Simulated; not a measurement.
**NaFeO2-type KCmO2**

Level of theory: DFT, PBEsol, scalar-relativistic, collinear spin; plane waves to 420 eV with PAW datasets, 8×8×8 k-mesh, Gaussian smearing of 0.05 eV; PAW files: the program's generated set soft_2.

```xyz
4
Lattice="1.7744 1.0244 6.1876 -1.7744 1.0244 6.1876 0.0000 -2.0489 6.1876" Properties=species:S:1:pos:R:3 pbc="T T T"
K     0.0000    0.0000    9.2814
Cm    0.0000    0.0000    0.0000
O     0.0000    0.0000    4.9974
O     0.0000    0.0000   13.5655
```

The structure was built from a prototype; whether the compound forms in it isn't claimed.

Magnetic state: ferromagnetic, site spin moments Cm 6.30 μB.

**Question.** Which orbitals make up the states within about 0.6 eV of each band edge?

**Answer.** Valence edge: Cm 5f 65 %, O 2p 32 %. Conduction edge: Cm 5f 84 %, Cm 6d 10 %. Shares are among the projected shells; the gap is 1.41 eV.

Density of states (tetrahedra, averaged over 0.5 eV; states/eV per cell of 4 atoms; energy in eV from the Fermi level; projections on Löwdin-orthogonalised atomic orbitals, summed over sites):

```tsv
E	total	O 2p	Cm 5f up	Cm 5f down	Cm 6d up	Cm 6d down
-5.60	0.6	0.4	0.0	0.0	0.1	0.0
-5.10	2.7	1.9	0.1	0.0	0.2	0.2
-4.60	4.5	3.3	0.2	0.0	0.5	0.2
-4.10	7.3	5.3	0.9	0.0	0.3	0.4
-3.60	5.5	4.1	0.7	0.1	0.1	0.2
-3.10	3.5	3.0	0.0	0.2	0.0	0.1
-2.60	0.5	0.0	0.5	0.0	0.0	0.0
-2.10	8.8	0.3	8.3	0.0	0.1	0.0
-1.60	1.7	0.3	1.2	0.0	0.1	0.0
-1.10	2.9	0.9	1.9	0.0	0.0	0.0
-0.60	0.1	0.0	0.1	0.0	0.0	0.0
-0.10	0.0	0.0	0.0	0.0	0.0	0.0
0.40	0.0	0.0	0.0	0.0	0.0	0.0
0.90	0.7	0.0	0.0	0.6	0.0	0.0
1.40	7.1	0.1	0.0	6.2	0.2	0.3
1.90	5.8	0.2	0.0	4.4	0.4	0.2
2.40	2.8	0.3	0.0	1.6	0.5	0.1
2.90	1.8	0.2	0.0	0.2	0.4	0.3
3.40	2.4	0.4	0.0	0.1	0.9	0.3
3.90	2.2	0.3	0.0	0.1	0.4	0.5
4.40	3.2	0.4	0.0	0.1	0.6	0.7
4.90	2.6	0.2	0.0	0.0	0.5	0.4
5.40	2.4	0.1	0.0	0.0	0.4	0.5
5.90	2.6	0.1	0.0	0.0	0.5	0.5
```

Formal charges K⁺, Cm³⁺, O²⁻ leave Cm³⁺ with an open 5f⁷ shell. A part-filled shell gives a gap only if something splits it: here on each such atom exchange fills one spin channel and leaves the other empty, so the half-filled shell acts almost as a closed one, and the gap is 1.41 eV.

Without a U the empty f levels lie too low, so this edge is partly the functional's doing; with a U it could pass to the Cm d band and the gap widen.

Hund's first rule gives Cm³⁺ with 7 f electrons 7 unpaired spins, a spin moment of 7 μB; the run has 6.30 μB on Cm (atomic spheres) and 7.19 f electrons on orthogonalised orbitals. The moment is close to the ion's, so in this run the shell is localised and nearly fully polarised.

Semilocal functionals without a U place occupied f levels too high and empty ones too low, so gaps that touch them come out too small. Spin–orbit coupling, which matters for such heavy elements, is left out. The run wasn't fully tested for a lower electronic state. Site moments are of spin, integrated over atomic spheres. Only parallel moments were tried, so the real magnetic order may be another.

Time and hardware: the run behind this (4 atoms in its input, 3 SCF iterations) took 25 s on 4 threads (processor not recorded). The program was a development build.
